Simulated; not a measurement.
One crystal and one scan (scan of one atom of the cell) at two levels, PBE-D3(BJ) (plane waves to 420 eV, PAW, scalar-relativistic) and PBEsol-D3(BJ) (plane waves to 420 eV, PAW, scalar-relativistic), each from its own relaxed cell and on its own mesh. The cell shown is that of PBE-D3(BJ).

Starting cell, As (A7 type, space group R-3m):

```xyz
2
Lattice="1.8917 1.0922 3.3698 -1.8917 1.0922 3.3698 0.0000 -2.1844 3.3698" Properties=species:S:1:pos:R:3 pbc="T T T"
As     0.0000     0.0000     2.3280
As     0.0000     0.0000     7.7814
```

Scan: atom 2 (As, nearest neighbour As at 2.535 Å; its periodic images, 3.78 Å or more away, move with it) is displaced along Cartesian z, direction (0.000, 0.000, 1.000) in Cartesian axes, by s. The other atoms stay.

The energy includes the smearing's −TS. As was relaxed with its symmetry unable to fall. With partly filled bands, energies and forces of such displacements shift with the k mesh and the smearing. Both scans cover s from -0.250 to 0.250 Å.

ΔE (meV/cell), each from the undisplaced structure of its own level:

```csv
s (Å),PBE-D3(BJ),PBEsol-D3(BJ)
-0.250,168,withheld
-0.200,121,99
-0.150,76,64
-0.100,37,32
-0.050,10,9
0.000,0,0
0.050,9,9
0.100,40,38
0.150,94,90
0.200,170,164
0.250,269,260
```

Estimate the PBEsol-D3(BJ) value at -0.250 from the PBE-D3(BJ) value there and the ratio of the two levels in the two nearest given rows on that side of the minimum.

At -0.200 and -0.150 the ratio PBEsol-D3(BJ)/PBE-D3(BJ) averages 0.830, which gives 0.830 × 168 = 139 meV/cell. The calculation gives 130 meV/cell, -22.6 % against PBE-D3(BJ).

(For displaced atoms, the force is minus the slope of the energy, and its curvature is a force constant, which sets phonon frequencies.)
